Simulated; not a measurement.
YNi2 (cubic Laves (MgCu2 type), space group No. 227) under volume change, DFT-r²SCAN with PAW potentials, scaled uniformly.

```tsv
V (Å³/atom)	E − E(relaxed) (meV/atom)	P (GPa)
13.696	58.0	14.91
14.147	24.4	9.12
14.599	5.8	4.20
15.050	0.0	0.01
15.502	5.1	-3.56
15.953	19.6	-6.59
16.405	41.9	-9.17
```

What does a third-order Birch–Murnaghan fit give for V₀, B₀ and B′?

V₀ = 15.05 Å³/atom, B₀ = 129 GPa, B′ = 4.4.

Space group Fd-3m (cubic Laves (MgCu2 type)). The workflow started from an entry of the Crystallography Open Database (COD). Its standing as an ambient phase is unchecked. Symmetry was held in the r²SCAN relaxation; its stability against distortions is not shown here. The workflow began spin-polarised and lost its moments.

Potentials: the later of the program's two PAW sets.
